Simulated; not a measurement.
## Computed properties of TaO2

TaO2:
```yaml
crystal:
  lattice:
    - [4.95990, 0.00000, 0.00000]
    - [0.00000, 4.95990, 0.00000]
    - [0.00000, 0.00000, 2.85692]
  atoms:
    - { symbol: Ta, position: [0.00000, 0.00000, 0.50000] }
    - { symbol: Ta, position: [0.50000, 0.50000, 0.00000] }
    - { symbol: O, position: [0.71469, 0.28531, 0.50000] }
    - { symbol: O, position: [0.28531, 0.71469, 0.50000] }
    - { symbol: O, position: [0.21469, 0.21469, 0.00000] }
    - { symbol: O, position: [0.78531, 0.78531, 0.00000] }
```

Space group P4_2/mnm (No. 136), rutile; conventional cell a = b = 4.9599 Å, c = 2.8569 Å, α = β = γ = 90.00°.

Method: the unnamed program at the r²SCAN level (PAW). Geometry: relaxed at this level of theory. Other levels are named where they apply.

### Cell and energy

* **Volume per atom**: 11.71 Å³
* **Density**: 10.06 g/cm³
* **Formation energy from the elements (no fitted shifts)**: -2.78 eV/atom

### Electronic structure

- Electronic character = metallic (no gap)
- Density of states at the Fermi level = 0.39 states/eV per atom (mean over ±0.08 eV)
- Gap with spin–orbit coupling = none (metallic)

### Mechanics

* **Bulk modulus (Birch–Murnaghan fit)**: 278 GPa
* **Pressure derivative B′**: 4.4
* **Elastic constants (relaxed ions, GPa)**: C11 = 383, C12 = 282, C13 = 190, C33 = 420, C44 = 108, C66 = 277
* **Mechanical stability**: stable (all eigenvalues of C positive)
* **Hill bulk and shear moduli**: 278 and 117 GPa
* **Young's modulus**: 307 GPa
* **Poisson's ratio**: 0.32
* **Debye temperature from the elastic constants**: 500 K

### Phonons

- Highest zone-centre frequency = 690 cm⁻¹
- Zone-centre stability = no imaginary mode at Γ

### Charges

Bader charges: Ta +2.59, O -1.30 e

The first step of the workflow began from a Materials Project structure, measured or hypothetical; the Crystallography Open Database copy checked does not list it. Whether it is the stable phase at ambient conditions was not checked. Symmetry was held in the r²SCAN relaxation. No spin polarisation was allowed. As this level gives no gap, shear constants depend on the k-mesh and smearing (Fermi–Dirac, 0.1 eV here). As this level gives no gap, phonon frequencies hold no LO–TO term and depend on the k-mesh and smearing (Fermi–Dirac, 0.1 eV here). The references are the lowest solids computed at this level, not always the standard phases (solids in place of the gases). Spin–orbit coupling is left out wherever it is not named.

Potentials: the later of the program's two PAW sets.
